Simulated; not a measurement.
Sr$_{2}$MgH$_{6}$ in space group P-3m1 (No. 164; Sr on 2d, Mg on 1a, H on 6i) under volume change, r²SCAN (plane waves, PAW), shape and atoms relaxed at each volume.

```tsv
V (Å³/atom)	E − E(relaxed) (meV/atom)	P (GPa)	gap on the k-mesh (eV)
10.976	16.5	5.26	3.42
11.338	6.9	3.24	3.39
11.700	1.6	1.50	3.37
12.062	0.0	-0.01	3.33
12.424	1.5	-1.32	3.31
12.785	5.8	-2.44	3.28
13.147	12.4	-3.42	3.26
```

Task: What does a third-order Birch–Murnaghan fit give for V₀, B₀ and B′?

Result: V₀ = 12.06 Å³/atom, B₀ = 46.7 GPa, B′ = 3.8.

Task: How does the gap respond to pressure near equilibrium?

Result: dE_g/d ln V ≈ -0.9 eV, so dE_g/dP = −(dE_g/d ln V)/B₀ ≈ 20 meV/GPa (for the gap sampled on this mesh).

The workflow started from a Materials Project entry (that database holds measured and hypothetical structures alike); the Crystallography Open Database copy checked does not list it. Its standing as an ambient phase is unchecked. Symmetry was held in the r²SCAN relaxation; whether a distortion lowers the energy is not shown. Spin–orbit coupling is left out wherever it is not named.

Potentials: the later of the program's two PAW sets.
